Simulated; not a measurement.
Consider the following.

NaCl (rock salt, Fm-3m), a = b = c = 5.696 Å, α = β = γ = 90.00°; the cell used has 2 atoms.

This is the PBE-relaxed structure.

Problem. All from plane-wave PAW PBE, unless another level is named. Estimate the electron effective mass.

Solution. 0.40 mₑ (isotropic).

Problem. Give the band gap.

Solution. 5.00 eV (direct).

Problem. Give the hole effective mass, band 3 of 3 at the edge.

Solution. 0.65 along [100], 0.57 along [110], 0.54 along [111] (mₑ).

Problem. Predict the formation energy from the elements (no fitted shifts).

Solution. -1.82 eV/atom.

Problem. Next, the weight of the valence-edge state by species (Voronoi cells)?

Solution. Cl 95 %, Na 5 %.

Problem. Next, the weight of the conduction-edge state by species (Voronoi cells)?

Solution. Na 58 %, Cl 42 %.

Symmetry was held in the PBE relaxation; phonons on a q-mesh show no instability. The references are the lowest solids computed at this level, not always the standard phases (solids in place of the gases).

Potentials: the later of the program's two PAW sets.
